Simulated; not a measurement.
## Is this LaScF stable against decomposition?

Computed with DFT PBE, scalar-relativistic, plane waves, PAW. Settings: cutoff 420 eV, Γ-centred meshes spaced at most about 0.3 Å⁻¹, and about 0.25 Å⁻¹ or finer for metals (2π included), Gaussian smearing. No spin polarisation.

The zero of energy is the elements' standard structures at the same level (F₂ as a molecule); no fitted shifts are applied.

Temperature and zero-point effects are left out. In LaScF P4/mmm an odd number of electrons in the primitive cell allows no gap without spin; a larger cell or a magnetic state could open one. A magnetic state wasn't ruled out in cells without spin, among them LaScF P4/mmm.

The competitors are the elements and 3 reference phases of this chemical system (from databases or known types: LaF2, LaF3, ScF3), relaxed at the same level; other known phases may be missing.

The candidate was reached from: MnAlGe type (P4/nmm), changed on relaxing.

```yaml
crystal:
  lattice:
    - [3.77199, 0.00000, 0.00000]
    - [0.00000, 3.77199, 0.00000]
    - [0.00000, 0.00000, 4.49585]
  atoms:
    - { symbol: La, position: [0.00000, 0.00000, 0.00000] }
    - { symbol: Sc, position: [0.50000, 0.50000, 0.50000] }
    - { symbol: F, position: [0.50000, 0.50000, 0.00000] }
```

**Question.** Is it stable, and against what?

**Answer.** Not stable. Its formation energy is -1.566 eV/atom. The lowest competing mixture at this composition is this:

| phase | space group | source | share of atoms | ΔE_f (eV/atom) |
| --- | --- | --- | --- | --- |
| La | - | element | 0.2222 | 0.000 |
| Sc | - | element | 0.3333 | 0.000 |
| LaF3 | P-3c1 (No. 165) | Materials Project | 0.4444 | -4.139 |

The mixture lies at -1.839 eV/atom, and the candidate lies 0.27 eV/atom above it. The candidate matches no cell in the subsets of the Crystallography Open Database and the Materials Project at hand. A phase this far over the hull is unlikely to be made.
